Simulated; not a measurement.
Phonons of a relaxed structure of Cu by density-functional perturbation theory (low response-accuracy setting, no LO–TO term) at Γ and zone-boundary points with q components 0 or ½ of the primitive reciprocal vectors. The numbers are results of PBE (plane waves to 420 eV, PAW, scalar-relativistic), not measurements. Γ-centred k-mesh 22×22×22, Fermi–Dirac smearing 0.05 eV. The values are rounded to 5 cm⁻¹.

```xyz
1
Lattice="0.0000 1.8149 1.8149 1.8149 0.0000 1.8149 1.8149 1.8149 0.0000" Properties=species:S:1:pos:R:3 pbc="T T T"
Cu     1.8149     1.8149     1.8149
```

Space group Fm-3m (No. 225), fcc (Cu type).

```
q            wavenumbers (cm⁻¹; i marks imaginary)
-----------  -------------------------------------
Γ                                           0 (×3)
L (½, 0, 0)                          115 (×2), 240
X (½, ½, 0)                          170 (×2), 240
```

No instability shows at these points (nothing beyond 15i cm⁻¹, the threshold used here). Other wavevectors were not sampled, so this does not prove stability.

No spin polarisation in the result.
